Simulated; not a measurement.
LiTaO3:
```
LiTaO3
1.0
    2.56838     1.48286     4.60019
   -2.56838     1.48286     4.60019
    0.00000    -2.96571     4.60019
Li Ta O
2 2 6
Direct
  0.28272   0.28272   0.28272
  0.78272   0.78272   0.78272
  0.99972   0.99972   0.99972
  0.49972   0.49972   0.49972
  0.61569   0.22495   0.86511
  0.22495   0.86511   0.61569
  0.86511   0.61569   0.22495
  0.11569   0.36511   0.72495
  0.72495   0.11569   0.36511
  0.36511   0.72495   0.11569
```

DFT-r²SCAN with PAW potentials gives a gap of 4.35 eV without spin–orbit coupling, maximum off the standard path, at k = (0.146, 0.146, 0.177), minimum at Γ.

Q: What happens when spin–orbit coupling is switched on?

A: The gap decreases by 0.12 eV, to 4.23 eV; maximum on the Γ–T line, 31 % of the way from Γ, minimum on the Γ–T line, 4 % of the way from Γ.

Space group R3c. Symmetry was held in the r²SCAN relaxation; of distortions, only those at the zone centre were tested. The run is not spin-polarised.

Potentials: the later of the program's two PAW sets.
